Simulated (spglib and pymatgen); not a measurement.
```
CELL_PARAMETERS angstrom
      0.00000     4.61102     4.61102
      4.61102     0.00000     4.61102
      4.61102     4.61102     0.00000
ATOMIC_POSITIONS crystal
  Cd 0.75000 0.75000 0.75000
  Cd 0.50000 0.50000 0.50000
  In 0.62500 0.12500 0.12500
  In 0.12500 0.12500 0.62500
  In 0.12500 0.62500 0.12500
  In 0.12500 0.12500 0.12500
  O  0.36175 0.36175 0.36175
  O  0.33525 0.88825 0.88825
  O  0.36175 0.36175 0.91475
  O  0.88825 0.33525 0.88825
  O  0.91475 0.36175 0.36175
  O  0.88825 0.88825 0.88825
  O  0.36175 0.91475 0.36175
  O  0.88825 0.88825 0.33525
```

Task: Compute the reciprocal basis b1, b2, b3 (a_i·b_j = 2π δ_ij).

Result: rows in 1/Å:
```
-0.6813   0.6813   0.6813
 0.6813  -0.6813   0.6813
 0.6813   0.6813  -0.6813
```

Zone volume 1.265 Å⁻³.

Task: Reduce the Γ-centred 4×4×4 Monkhorst–Pack mesh by symmetry and time reversal: how many points are left?

Result: 8 of 64.

Task: Which high-symmetry points and path would a band plot use?

Result: Several could match; the one computed here: the path of Hinuma et al. (seekpath, lattice type cF2): Γ–X, X–U, K–Γ, Γ–L, L–W, W–X.

```
point      k1      k2      k3
-----  ------  ------  ------
Γ      0.0000  0.0000  0.0000
X      0.5000  0.0000  0.5000
U      0.6250  0.2500  0.6250
K      0.3750  0.3750  0.7500
L      0.5000  0.5000  0.5000
W      0.5000  0.2500  0.7500
```

Structure: Materials Project mp-19803, relaxed with DFT. Analysis: spglib and pymatgen, 0.01 Å.
